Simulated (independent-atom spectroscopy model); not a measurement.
# Electron-excited X-ray lines of Li₄V₃Fe₂O₁₀

Material: Li₄V₃Fe₂O₁₀, density 3.952 g/cm³ (from a DFT-relaxed cell). Calculated thin-foil intensities (RBEB ionisation, xraylib yields and rates) for an ideal detector. Only a fixed set of main lines is modelled (Kα, Kβ; from Sc Lℓ, Lη, Lα, Lβ1-4,6,15, Lγ1-3; from Gd Mα and Mβ, which are rough), and Siegbahn partners within 80 eV are merged at their weighted mean. Lines under 0.5 % are left out.

Conditions: 200 keV beam, spectrum up to 20 keV.

| energy (keV) | assignment | relative intensity |
| --- | --- | --- |
| 0.446 | V Lℓ | 5.7 |
| 0.454 | V Lη | 1.9 |
| 0.511 | V Lα1,2 | 22.8 |
| 0.518 | V Lβ1 | 8.0 |
| 0.525 | O Kα1,2 | 100.0 |
| 0.590 | V Lβ3,4 | 2.0 |
| 0.615 | Fe Lℓ | 3.1 |
| 0.628 | Fe Lη | 0.83 |
| 0.704 | Fe Lα1,2 | 29.1 |
| 0.718 | Fe Lβ1 | 8.3 |
| 0.792 | Fe Lβ3,4 | 1.7 |
| 4.950 | V Kα1,2 | 60.7 |
| 5.427 | V Kβ1,3 | 8.0 |
| 6.400 | Fe Kα1,2 | 39.6 |
| 7.058 | Fe Kβ1,3 | 5.3 |

No peak is listed for Li: its lines are not excited, lie outside the range or fall under the cut.
